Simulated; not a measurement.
AlGeO3:
```yaml
crystal:
  lattice:
    - [3.44081, 0.00000, 0.00000]
    - [0.00000, 3.44081, 0.00000]
    - [0.00000, 0.00000, 4.48069]
  atoms:
    - { symbol: Al, position: [0.50000, 0.50000, 0.59650] }
    - { symbol: Ge, position: [0.00000, 0.00000, 0.20610] }
    - { symbol: O, position: [0.00000, 0.50000, 0.45097] }
    - { symbol: O, position: [0.50000, 0.00000, 0.45097] }
    - { symbol: O, position: [0.50000, 0.50000, 0.98567] }
```

Relaxed with r²SCAN+D4. Special points in fractions of this cell's reciprocal vectors: Γ (0.000, 0.000, 0.000); X (0.000, 0.500, 0.000); M (0.500, 0.500, 0.000); Z (0.000, 0.000, 0.500); R (0.000, 0.500, 0.500); A (0.500, 0.500, 0.500).

Question: List the band energies nearest the Fermi level at these points for DFT-r²SCAN+D4 with PAW potentials.

Answer: In eV from the Fermi level; about four levels below and three above (degenerate sets whole), none deeper than 8.9 eV; … stands for higher levels left out; points with the same levels are listed once.

| k | below | above |
|---|---|---|
| Γ | -2.72 -2.72 -1.92 -1.91 -1.91 | 4.61 7.51 … |
| X | -4.71 -3.98 -2.29 -1.67 | 1.18 4.97 7.29 |
| M | -3.13 -3.13 -2.44 -1.69 -1.49 | 6.16 … |
| Z | -2.77 -2.77 -2.17 -2.17 -0.91 | 3.08 … |
| R | -5.12 -2.79 -2.23 -1.90 | 0.87 6.41 6.56 |
| A | -2.43 -1.69 -1.69 -1.49 | 7.21 7.21 … |

Space group P4mm. The start of the workflow was typed in or built on a structure type; neither database checked (COD, Materials Project) lists it. Its standing as an ambient phase is unchecked. The r²SCAN+D4 relaxation kept the symmetry of its start; whether a distortion lowers the energy is not shown. With an odd number of electrons in the cell and no spin polarisation, the count alone makes it a metal. Spin–orbit coupling is left out wherever it is not named.

Potentials: the earlier of the program's two PAW sets. The files were generated under PBE; for other functionals the program regenerates the frozen cores, and for LDA and PBEsol the local potential too.
